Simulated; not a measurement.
According to plane-wave PAW r²SCAN, TeO2 in the tetragonal phase (P4_12_12; Te on 4a, O on 8b) relaxes to a = 4.845 Å, c = 7.703 Å. Against the elements it lies at -1029 meV/atom, with no fitted shifts.

The Kohn–Sham gap is 3.43 eV (indirect). The valence maximum lies on the Γ–X line, 69 % of the way from Γ and the conduction minimum on the M–Γ line, 50 % of the way from M (4 equivalent valleys). HSE06 on the same cell gives 4.16 eV. Gap from r²SCAN with spin–orbit coupling: 3.34 eV. The electron mass is 0.81, 0.98, 1.3 mₑ (principal values). The hole mass is 1.2, 3.0, 6.9 mₑ (principal values).

The bulk modulus is 39.5 GPa. Bader charges are Te +2.47, O -1.24 e.

The first step of the workflow began from a Materials Project structure, measured or hypothetical; the Crystallography Open Database files this formula in space group No. 92, but the cells were not matched. Its standing as an ambient phase is unchecked. The r²SCAN relaxation kept the symmetry of its start; whether a distortion lowers the energy is not shown. The references are the lowest solids computed at this level, not always the standard phases (solids in place of the gases). Spin–orbit coupling is left out wherever it is not named.

Potentials: the later of the program's two PAW sets.
